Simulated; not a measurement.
Input file:

```yaml
crystal:
  lattice:
    - [0.0, 2.9265494538, 2.9265494538]
    - [2.9265494538, 0.0, 2.9265494538]
    - [2.9265494538, 2.9265494538, 0.0]
  atoms:
    - { symbol: Mn, position: [0.5, 0.5, 0.5], spin: 4.0 }
    - { symbol: V, position: [0.75, 0.75, 0.75], spin: 2.0 }
    - { symbol: V, position: [0.25, 0.25, 0.25], spin: 2.0 }
    - { symbol: V, position: [0.0, 0.0, 0.0], spin: 2.0 }
basis:
  ecutwfc: 500
kpoints:
  mp_grid: { grid: [12, 12, 12] }
  band_path:
    path:
      - [[0.0, 0.0, 0.0], [0.5, 0.0, 0.5], [0.625, 0.25, 0.625]]
      - [[0.375, 0.375, 0.75], [0.0, 0.0, 0.0], [0.5, 0.5, 0.5], [0.5, 0.25, 0.75], [0.5, 0.0, 0.5]]
    npoints: 14
hamiltonian:
  xc: r2scan
scf:
  occupations: { method: gaussian, width: 0.1 }
  n_extra_bands: 10
output:
  forces: true
  stress: true
  eigenvalues: true
  populations: true
  dos: { projected: true, de: 0.02, nscf_kmesh: { grid: [18, 18, 18] } }
  bader: true
  write_density: true
  write_potential: true
  elf: true
  volumetric_format: npy
magnetization:
  spin_polarized: true
```

Launched with
```bash
dft run input.yaml --threads 1 --pin off --max-ram 2560MiB --backend cpu --events-out ev --progress --plain --runs-dir out
```

All numbers below come from DFT r2SCAN, scalar-relativistic, plane waves, PAW.

Part of what the program printed, abridged (final results; tables in files aren't shown):

```
SCF 1 converged in 26 iterations: F = -12655.460609 eV  dr2 = 1.27e-9
WARN: the starting moments were not kept: 2 of 4 ended reversed and 2 kept their direction, counting a site from 0.1 μB. The largest reversed, site 1 (counted from 0, in the order of the report's site_moments_mub), started with +2.0 μB and closes at -6.6e-1 μB in its sphere. The net magnetisation is 9.8e-1 μB in size, at most 0.1 of the 10 μB that the starting moments add up to as vectors. The SCF closed on another magnetic arrangement than the starting moments describe; that does not show which of the two is lower. To try another start: change the starting moments (crystal.atoms[].spin, magnetization.per_species, magnetization.initial_magnetization, or on a non-collinear deck that types non ...
this state was not tested for a lower state beside it, because the mixer in use, unlike msr1, does not test its closes by its own steps (another_mixer; see scf.mixing.algorithm and scf.lower_state_search)
SCF converged after 26 iterations
Magnetization: 0.9802 μB (27.4901 up, 26.5099 down)
Absolute magnetization: 4.0193 μB (∫|ρ↑−ρ↓|, with the PAW one-centre terms)
Spin contamination: 0.6477 ħ² per cell (⟨S²⟩ above its minimum at these occupations)
Per-site moments (μB) at R_I (Å): [(1.44806281, 1.04546729), (-0.65541388, 1.04546729), (-0.65541388, 1.04546729), (0.92188485, 1.04546729)]
Free energy (F): -12655.460609 eV
Harris-Foulkes:  -12655.460609 eV  (|F-HF|=1.24e-10)
Internal energy: -12655.436392 eV  (E = F + TS)
E sigma→0 (E₀):  -12655.448501 eV
Entropy (-TS):   -0.024216 eV (-6.054 meV/atom)
Fermi energy:    17.649093 eV
--- Per-component energies (eV) ---
  E_band       = -645.708256
  E_kinetic    = 1319.674970
  E_local      = -4270.420422  (includes V_loc(G=0)·N_el)
  E_nonlocal   = 101.846931
  E_hartree    = 1899.217256
  E_xc         = -492.760879
  E_vxc        = -719.521423  (∫ρ·V_xc dr)
  E_paw        = -4671.462258  (= ΣΔE_a)
  E_vpaw       = -924.255081  (= ΣTr[D̂ρ^β])
  E_aug_tail   = 0.000594  (compensation charges beyond the density's cutoff)
  E_vtau       = 48.531886  (kinetic-family band-sum trace: ∫τ·v_τ [+ j·A + Jᵃ·Aᵃ] dr)
  E_ewald      = -6540.452199
  E_core_change = -1.080386  (= ΣΔE_core)
  E_smearing   = -0.024216  (= −TS)
--- Forces (eV/Å), atoms counted from 1 ---
  atom   1  Mn     0.00000000     0.00000000     0.00000000
  atom   2  V      0.00000000     0.00000000     0.00000000
  atom   3  V      0.00000000     0.00000000     0.00000000
  atom   4  V      0.00000000     0.00000000     0.00000000
--- Stress (GPa, compression-positive) ---
        1.499384       0.000000       0.000000
        0.000000       1.499384       0.000000
        0.000000       0.000000       1.499384
  P = ⅓ Tr σ = 1.4994 GPa (14.994 kbar)
--- Band table (eV; the first three rows and the last of 144) ---
  k-point 0 ↑: bands = ["-65.2511", "-48.7649", "-48.1216", "-48.0997", "-32.7174", "-32.7174", "-32.7174", "-21.5917", "-21.5917", "-21.5917", "-20.9456", "-20.9456", "-20.9456", "-20.6665", "-20.6665", "-20.6665", "10.1881", "14.0317", "14.0317", "15.2974", "15.2974", "15.2974", "16.3130", "16.3130", "16.3130", "17.3795", "17.3795", "17.3795", "18.7423", "18.7423", "20.7171", "20.7171", "21.2430", "21.2430", "21.2430", "21.2775", "21.2775"]
  k-point 1 ↑: bands = ["-65.2510", "-48.7629", "-48.1227", "-48.1008", "-32.7175", "-32.7175", "-32.7174", "-21.5958", "-21.5958", "-21.5950", "-20.9396", "-20.9396", "-20.9304", "-20.6794", "-20.6684", "-20.6684", "10.3030", "14.0916", "14.0916", "15.2286", "15.2991", "15.2991", "16.2920", "16.3179", "16.3179", "17.3492", "17.3492", "17.4428", "18.7594", "18.7594", "20.6939", "20.6939", "20.9775", "21.1198", "21.1198", "21.3038", "21.3038"]
  k-point 2 ↑: bands = ["-65.2510", "-48.7574", "-48.1254", "-48.1041", "-32.7177", "-32.7177", "-32.7172", "-21.6067", "-21.6067", "-21.6015", "-20.9231", "-20.9231", "-20.8914", "-20.7142", "-20.6737", "-20.6737", "10.6399", "14.2653", "14.2653", "15.0918", "15.3120", "15.3120", "16.1719", "16.3229", "16.3229", "17.2493", "17.2493", "17.6016", "18.8193", "18.8193", "20.3215", "20.6199", "20.6199", "20.9141", "20.9141", "21.2484", "21.2484"]
  k-point 71 ↓: bands = ["-63.1999", "-49.0007", "-49.0007", "-47.5390", "-30.6792", "-30.6759", "-30.6759", "-21.9502", "-21.8402", "-21.7785", "-21.7785", "-21.6094", "-21.6092", "-20.2398", "-20.2398", "-20.1926", "13.9526", "14.3036", "14.3036", "14.5655", "16.7585", "16.7585", "16.7859", "17.0523", "17.0523", "17.1233", "17.1610", "17.2825", "19.2423", "19.4096", "19.4096", "19.5215", "20.5732", "21.2072", "21.2072", "21.4199", "21.4199"]
--- Löwdin populations: 4 sites ---
  site symbol q [e]    m [muB]
     0     Mn     14.8371     1.5441
     1      V     12.8133    -0.8189
     2      V     12.8133    -0.8189
     3      V     12.9109     1.1071
  spilling = 0.011580 (of n_electrons = 54.000000)
--- Bader charges: 4 sites ---
  site symbol charge [e]  shift [e]    m [muB]
     0     Mn     -1.0678     0.0061     1.4584
     1      V      0.4256     0.0034    -0.7342
     2      V      0.4256     0.0034    -0.7342
     3      V      0.2166     0.0007     0.9902
  estimated error of the sums over rays = 8.7e-4 e
```

Self-consistency was reached.

Time: 3.2 min on 1 thread of Arm Neoverse V2, on a shared host, peak memory 0.73 GiB.

The state reached may not be the lowest one. 